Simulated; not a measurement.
Single point with PBEsol, no spin polarisation. Cutoff 420 eV, PAW datasets, 8×8×12 Γ-centred k mesh, gaussian filling (width 0.0878 eV).

Computed maps in the lattice plane spanned by b (left to right, 5.26 Å, 16 points from zero) and c (bottom to top, 2.90 Å, 9 points from zero), 90° apart, at height 0.000 along a. The fields are smooth PAW ones with compensation charges, not the true ones near nuclei.

Valence density. Digits on a logarithmic scale: 0 up to 0.03 e/Å³, each further digit a factor of 1.6, 9 from 1.3 e/Å³ up:
```
9996445565544699
9985456787654589
7654468999864456
4444569999965444
4444569999965444
7654468999864456
9985456787654589
9996445565544699
9997444555444799
```

ELF. Ten even steps from '0' (0.05) to '9' (0.98):
```
6883012111210388
8861121111121168
4311212464212113
0002312898213200
0002312898213200
4311212464212113
8861121111121168
6883012111210388
3784012333210487
```

**Question.** The cell is YCo₃B₂. Which atoms lie within 0.2 Å of this plane, and where (fractions of b and c)?

**Answer.** Y at (0.00, 0.00), Co at (0.50, 0.50). The whole cell:
```
CELL_PARAMETERS angstrom
5.25817 0.00000 0.00000
-2.62909 4.55372 0.00000
0.00000 0.00000 2.90490
ATOMIC_POSITIONS crystal
Y 0.00000 0.00000 0.00000
B 0.33330 0.66670 0.00000
B 0.66660 0.33330 0.00000
Co 0.50000 0.00000 0.50000
Co 0.50000 0.50000 0.50000
Co 0.00000 0.50000 0.50000
```

Origin: a known structure type with other elements, at an estimated volume, so it need not be a known compound. Caveats: no spin polarisation, so a magnetic state may lie lower; atoms or cell far from equilibrium.

Time and hardware: the run behind this (6 atoms in its input) took 66 s of wall time on one thread (processor not recorded). The program was a development build.
